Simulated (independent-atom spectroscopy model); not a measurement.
Calculated thin-foil intensities (RBEB ionisation, xraylib yields and rates) for an ideal detector. Only a fixed set of main lines is modelled (Kα, Kβ; from Sc Lℓ, Lη, Lα, Lβ1-4,6,15, Lγ1-3; from Gd Mα and Mβ, which are rough), and Siegbahn partners within 80 eV are merged at their weighted mean. Lines under 0.5 % are left out. Conditions: 300 keV beam, spectrum up to 20 keV.

Task: Every element of the compound shows at least one peak. Which elements are present, and in what ratio?

| energy (keV) | relative intensity |
| --- | --- |
| 0.446 | 9.1 |
| 0.454 | 3.0 |
| 0.511 | 36.0 |
| 0.518 | 12.6 |
| 0.590 | 3.2 |
| 1.740 | 48.3 |
| 1.836 | 1.3 |
| 4.950 | 100.0 |
| 5.427 | 13.2 |

In this model the signal per atom, relative to the largest, is 1.00 for the peak at 4.950, 0.806 for the peak at 1.740.

Result: V₅Si₃. Assignments: 0.446 V Lℓ, 0.454 V Lη, 0.511 V Lα1,2, 0.518 V Lβ1, 0.590 V Lβ3,4, 1.740 Si Kα1,2, 1.836 Si Kβ1,3, 4.950 V Kα1,2, 5.427 V Kβ1,3. Intensity over signal per atom gives V 100.0/1.00 ≈ 100, Si 48.3/0.806 ≈ 60, in the ratio 5 : 3.
